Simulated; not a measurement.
BP:
Space group P4₂/mnm (No. 136); a = 5.5324 Å, b = 5.5324 Å, c = 3.1874 Å, α = 90.00°, β = 90.00°, γ = 90.00°

| atom | site | symmetry | x | y | z |
|---|---|---|---|---|---|
| B | 4f | m.2m | 0.1784 | 0.1784 | 0.0000 |
| P | 4g | m.2m | 0.3193 | 0.3193 | 0.5000 |

Relaxed with PBEsol.

### Question
Decompose the optical modes at the zone centre into irreducible representations, and say which are infrared and Raman allowed.

### Answer
Point group 4/mmm: Γ_opt = 2A1g + 2A2g + A2u + 2B1g + 2B1u + 2B2g + 2Eg + 3Eu. Infrared: A2u, Eu. Raman: A1g, B1g, B2g, Eg.

### Question
Assign frequencies (DFPT, plane-wave PAW PBEsol; without the LO–TO term).

### Answer
B1g 86, Eg 189, B1u 300, A1g 334, A2g 419, Eu 451, B2g 506, Eu 650, B1g 654, A2g 665, B1u 748, Eu 786, B2g 790, Eg 794, A2u 852, A1g 860 cm⁻¹.

Subscripts of B labels follow the axes of the standard setting.

Space group P4_2/mnm. The start of the workflow was typed in or built on a structure type; neither database checked (COD, Materials Project) lists it. It is not the phase usual at ambient conditions (space group No. 216). The PBEsol relaxation kept the symmetry of its start; phonons on a q-mesh show no instability.

Potentials: the earlier of the program's two PAW sets. The files were generated under PBE; for other functionals the program regenerates the frozen cores, and for LDA and PBEsol the local potential too.
